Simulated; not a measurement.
A: InP (zinc blende), a = 5.907 Å, b = 5.907 Å, c = 5.907 Å, α = 90.00°, β = 90.00°, γ = 90.00°
B: Mo3Si (A15, Cr3Si type), a = 4.8845 Å, b = 4.8845 Å, c = 4.8845 Å, α = 90.00°, β = 90.00°, γ = 90.00°
C: GaSb (zinc blende), a = 6.1324 Å, b = 6.1324 Å, c = 6.1324 Å, α = 90.00°, β = 90.00°, γ = 90.00°
D: hypothetical MoTe2 (fluorite type, space group Fm-3m), a = b = c = 6.6394 Å, α = β = γ = 90.00°
E: KBr (rock salt), a = b = c = 6.608 Å, α = β = γ = 90.00°

Scan: energy against volume (even scaling of the relaxed cell, symmetry kept). All come from one method, each on a k mesh of its own. All were relaxed with their symmetry unable to fall. Mo3Si is run without spin polarisation. MoTe2 is run without spin polarisation. MoTe2 was placed on the fluorite prototype; in this space group it isn't among the measured cells at hand, so it is a hypothetical phase, unless it forms under other conditions. Spin-orbit coupling is left out.

**Question.** Order them by bulk modulus (fitted) (highest first) at the level r2SCAN (plane waves to 500 eV, PAW, scalar-relativistic).

**Answer.** B (264 GPa), D (91.6 GPa), A (68.0 GPa), C (53.1 GPa), E (15.9 GPa)

(Under strain, the slope of the energy per volume gives the stress and its curvature an elastic modulus.)
